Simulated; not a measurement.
GaN:
```
CELL_PARAMETERS angstrom
      0.00000     2.24918     2.24918
      2.24918     0.00000     2.24918
      2.24918     2.24918     0.00000
ATOMIC_POSITIONS crystal
  Ga 0.00000 0.00000 0.00000
  N  0.25000 0.25000 0.25000
```

Cartesian axes are those of the cell as given.

**Question.** Give the high-frequency dielectric tensor and the Born effective charge tensors of the independent atoms from DFPT, the unnamed program at the PBEsol level (PAW).

**Answer.** 
ε∞:
```
6.00  0.00  0.00
0.00  6.00  0.00
0.00  0.00  6.00
```
Z* of atom 1 (Ga), rows: field, columns: displacement, in e:
```
2.66  0.00  0.00
0.00  2.66  0.00
0.00  0.00  2.66
```
Z* of atom 2 (N), rows: field, columns: displacement, in e:
```
-2.66   0.00   0.00
 0.00  -2.66   0.00
 0.00   0.00  -2.66
```

Space group F-43m (zinc blende). The PBEsol relaxation kept the symmetry of its start. Spin–orbit coupling is left out wherever it is not named.

Potentials: the earlier of the program's two PAW sets. The files were generated under PBE; for other functionals the program regenerates the frozen cores, and for LDA and PBEsol the local potential too.
